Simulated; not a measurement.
CaAs$_{2}$Ru$_{2}$:
Space group I4/mmm (No. 139); a = b = 4.2105 Å, c = 10.4040 Å, α = β = γ = 90.00°

```json
[
 {"atom": "Ca", "site": "2a", "symmetry": "4/mmm", "x": "0.0000", "y": "0.0000", "z": "0.0000"},
 {"atom": "As", "site": "4e", "symmetry": "4mm", "x": "0.0000", "y": "0.0000", "z": "0.3670"},
 {"atom": "Ru", "site": "4d", "symmetry": "-4m2", "x": "0.0000", "y": "0.5000", "z": "0.2500"}
]
```
(The calculation used a cell of 5 atoms; values per cell refer to that cell.)

Relaxed with PBE.

### Question
Decompose the optical modes at the zone centre into irreducible representations, and say which are infrared and Raman allowed.

### Answer
Point group 4/mmm: Γ_opt = A1g + 2A2u + B1g + 2Eg + 2Eu. Infrared: A2u, Eu. Raman: A1g, B1g, Eg.

### Question
Assign frequencies (DFPT, DFT-PBE with PAW potentials).

### Answer
Eu 131, B1g 138, Eg 145, A2u 153, A2u 232, A1g 246, Eu 247, Eg 269 cm⁻¹.

Subscripts of B labels follow the axes of the standard setting.

The workflow started from a Materials Project entry (that database holds measured and hypothetical structures alike); the Crystallography Open Database copy checked does not list it. Whether it is the stable phase at ambient conditions was not checked. The cell was relaxed with PBE under the symmetry of its start; of distortions, only those at the zone centre were tested. No spin polarisation was allowed. As this level gives no gap, phonon frequencies hold no LO–TO term and depend on the k-mesh and smearing (Fermi–Dirac, 0.1 eV here).

Potentials: the later of the program's two PAW sets.
